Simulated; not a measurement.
Crystals of one structure type (zinc blende), relaxed and computed with plane-wave PAW PBE.

```
crystal  a (Å)  gap (eV)  ΔH_f (eV/atom)
-------  -----  --------  --------------
AlAs     5.728      1.50           -0.49
InP      5.960      0.44           -0.24
GaAs     5.745      0.16           -0.35
InAs       ___       ___             ___
InSb     6.635      none           -0.13
```

Q: Complete the blanks.

A: 
- InAs, a (Å): 6.187
- InAs, gap (eV): none
- InAs, ΔH_f (eV/atom): -0.24

All cells were relaxed under the symmetry of their starts (and spin orders); stability against distortions was not tested throughout. Spin–orbit coupling is left out wherever it is not named.

Potentials: the earlier of the program's two PAW sets.

Formation energies count from the lowest solids of the elements computed at the same level, not from gases.
